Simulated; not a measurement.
An input:

Input:
```yaml
crystal:
  lattice:
    - [-2.0484478234, 2.0484478234, 4.8521948019]
    - [2.0484478234, -2.0484478234, 4.8521948019]
    - [2.0484478234, 2.0484478234, -4.8521948019]
  atoms:
    - { symbol: La, position: [0.0, 0.0, 0.0] }
    - { symbol: Si, position: [0.6354515937, 0.6354515937, 0.0] }
    - { symbol: Si, position: [0.3645484063, 0.3645484063, 0.0] }
    - { symbol: Ni, position: [0.25, 0.75, 0.5] }
    - { symbol: Ni, position: [0.75, 0.25, 0.5] }
kpoints:
  mp_grid: { grid: [14, 14, 14] }
hamiltonian:
  xc: r2scan
  pseudopotentials: { kind: paw }
scf:
  occupations: { method: gaussian, width: 0.05 }
relax:
  f_tol: 0.01
  max_steps: 60
  cell: { stress_tol: 0.015 }
output: { eigenvalues: true }
```

### Question
How many symmetry operations and irreducible k-points will the run report?

### Answer
16 operations, 244 of 2744 k-points.

### Question
With a cutoff of 500 eV, how many plane waves at Γ?

### Answer
2097.

It took very roughly 7 core-minutes on shared server cores.

Space group I4/mmm. The first step of the workflow began from a Materials Project structure, measured or hypothetical; the Crystallography Open Database files this formula in space group No. 139, but the cells were not matched. Its standing as an ambient phase is unchecked. Symmetry was held in the r²SCAN relaxation; its stability against distortions is not shown here. No spin polarisation was allowed. Scalar-relativistic: spin–orbit coupling is off unless named, which matters more the heavier the elements.

Potentials: the later of the program's two PAW sets.

The program is a plane-wave DFT code.
